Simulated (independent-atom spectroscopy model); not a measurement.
**X-ray reflectivity of Au / Si**

Model calculation of the specular X-ray reflectivity by Parratt recursion with Névot-Croce roughness and Henke factors; no beam divergence or background; θ is the grazing angle of incidence, not 2θ. Photon energy 6930.3 eV; layers from the top.

```
layer  density (g/cm³)  thickness (nm)  roughness of its top (nm)
   Au             19.1            19.1                       0.72
   Si             2.33       substrate                       0.45
```

(θ (°), log₁₀ R): (0.100, -0.02), (0.150, -0.03), (0.200, -0.04), (0.250, -0.05), (0.300, -0.06), (0.350, -0.08), (0.400, -0.10), (0.450, -0.12), (0.500, -0.15), (0.550, -0.19), (0.600, -0.28), (0.650, -0.49), (0.700, -0.89), (0.750, -0.95), (0.800, -1.33), (0.850, -1.78), (0.900, -1.50), (0.950, -1.59), (1.000, -2.18), (1.050, -2.54), (1.100, -2.04), (1.150, -2.03), (1.200, -2.47), (1.250, -3.60), (1.300, -2.75), (1.350, -2.46), (1.400, -2.61), (1.450, -3.25), (1.500, -4.31), (1.550, -3.11), (1.600, -2.92), (1.650, -3.11), (1.700, -3.83), (1.750, -4.57), (1.800, -3.53), (1.850, -3.36), (1.900, -3.54), (1.950, -4.19), (2.000, -4.78), (2.050, -3.97)

The reflectivity stays below one half from 0.65° on. Away from its ends the grid shows 6 minima deeper than 0.02 in log₁₀ R, and log₁₀ R is -4.0 at 2.05°.
